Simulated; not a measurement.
hypothetical Ga (diamond)

```yaml
crystal:
  lattice:
    - [0.00000, 2.94216, 2.94216]
    - [2.94216, 0.00000, 2.94216]
    - [2.94216, 2.94216, 0.00000]
  atoms:
    - { symbol: Ga, position: [0.75000, 0.75000, 0.75000] }
    - { symbol: Ga, position: [0.50000, 0.50000, 0.50000] }
```

The slice is a {100} plane (indices of the conventional cell) through the point (0.750, 0.750, 0.750) (fractional), spanned by u = [100] and v = [0 1 -1] in vectors of this cell: u (4.16 Å) and v (4.16 Å, at 90° to u). It covers one period; positions are fractions (u, v).

Level of theory: PBE (plane waves to 420 eV, PAW, scalar-relativistic). k mesh 14×14×14. Inside the PAW spheres the values are not all-electron values, and peaks at nuclei hang on which shells count as valence. Ga was placed on the diamond prototype; in this space group it isn't among the measured cells at hand, so it is a hypothetical phase, unless it forms under other conditions. Ga was relaxed with its symmetry unable to fall.

Sketch the electron localisation function (ELF) on this plane as a map.


```tsv
v \ u	0.00	0.11	0.21	0.32	0.43	0.54	0.64	0.75	0.86	0.96
0.93	x	0.12	0.31	0.45	0.36	0.34	0.43	0.34	0.21	x
0.86	0.16	0.26	0.32	0.40	0.30	0.28	0.37	0.37	0.29	0.18
0.79	0.31	0.31	0.38	0.31	0.21	0.19	0.27	0.39	0.32	0.31
0.71	0.40	0.42	0.36	0.20	0.12	0.11	0.16	0.30	0.41	0.40
0.64	0.45	0.40	0.27	0.12	0.06	0.06	0.09	0.21	0.37	0.44
0.57	0.38	0.34	0.21	0.09	0.04	0.04	0.06	0.16	0.30	0.38
0.50	0.35	0.31	0.19	0.08	0.03	0.03	0.06	0.15	0.28	0.35
0.43	0.38	0.34	0.21	0.09	0.04	0.04	0.06	0.16	0.30	0.38
0.36	0.45	0.40	0.27	0.12	0.06	0.06	0.09	0.21	0.37	0.44
0.29	0.40	0.42	0.36	0.20	0.12	0.11	0.16	0.30	0.41	0.40
0.21	0.31	0.31	0.38	0.31	0.21	0.19	0.27	0.39	0.32	0.31
0.14	0.16	0.26	0.32	0.40	0.30	0.28	0.37	0.37	0.29	0.18
0.07	x	0.12	0.31	0.45	0.36	0.34	0.43	0.34	0.21	x
0.00	x	x	0.31	0.46	0.38	0.36	0.45	0.33	0.16	x
```

Values: electron localisation function (ELF). Points within 0.5 Å of a nucleus are blanked (x), as the pseudised field means little there.
